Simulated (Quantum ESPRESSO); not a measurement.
## Quadrupole interaction in Li2ZnCl4 (changed cell)

```
CELL_PARAMETERS angstrom
      0.00000     5.19388     5.03961
      5.19388     0.00000     5.03961
      5.19388     5.19388     0.00000
ATOMIC_POSITIONS crystal
  Li 0.12500 0.12500 0.62500
  Li 0.12500 0.62500 0.12500
  Li 0.12500 0.12500 0.12500
  Li 0.62500 0.12500 0.12500
  Zn 0.50000 0.50000 0.50000
  Zn 0.75000 0.75000 0.75000
  Cl 0.36346 0.88250 0.87702
  Cl 0.37298 0.37298 0.88654
  Cl 0.88250 0.36346 0.87702
  Cl 0.37298 0.37298 0.36750
  Cl 0.87702 0.87702 0.88250
  Cl 0.36750 0.88654 0.37298
  Cl 0.87702 0.87702 0.36346
  Cl 0.88654 0.36750 0.37298
```
The cell was made here from a computed Materials Project entry: strained by -2 % along the cube axis and by +1 % across it, atoms relaxed (PBE without dispersion, pw.x of a modified build of Quantum ESPRESSO, symmetry kept). The parent is Li2ZnCl4 in Fd-3m; whether this form has been observed was not checked. Stability against distortions was not tested.

Convention: |Vzz| is the largest principal value, η_Q = (Vxx − Vyy)/Vzz, |C_Q| = |eQVzz/h|. Cores are frozen. Against all-electron runs on small test molecules, this scheme's |Vzz| missed by +4 % on Zn, −3 to −9 % on Cl. The structure is static (0 K, no zero-point motion).

Quadrupole moments taken as inputs (sizes, barn, from the tables of PySCF and pymatgen): ⁷Li 0.0401, ⁶⁷Zn 0.15, ³⁵Cl 0.0817.

What do the calculations give at each independent site (field gradients by a PBE PAW density (pw.x of Quantum ESPRESSO, JTH datasets) with the all-electron reconstruction of Petrilli and co-workers, 25 Ha, k-mesh 4×4×4 through Γ)?


```
site                               site symmetry  Vzz (10²¹ V/m²)   η_Q       ∣C_Q∣ (MHz)
---------------------------------  -------------  ---------------  ----  ----------------
Li (atoms 1, 2, 3, 4)                        2/m        under 0.2     –  under 0.19 (⁷Li)
Zn (atoms 5, 6)                             -4m2             0.69  0.00       2.50 (⁶⁷Zn)
Cl (atoms 7, 8, 9, 10, 11, 12, …)              m            12.09  0.01       23.9 (³⁵Cl)
```
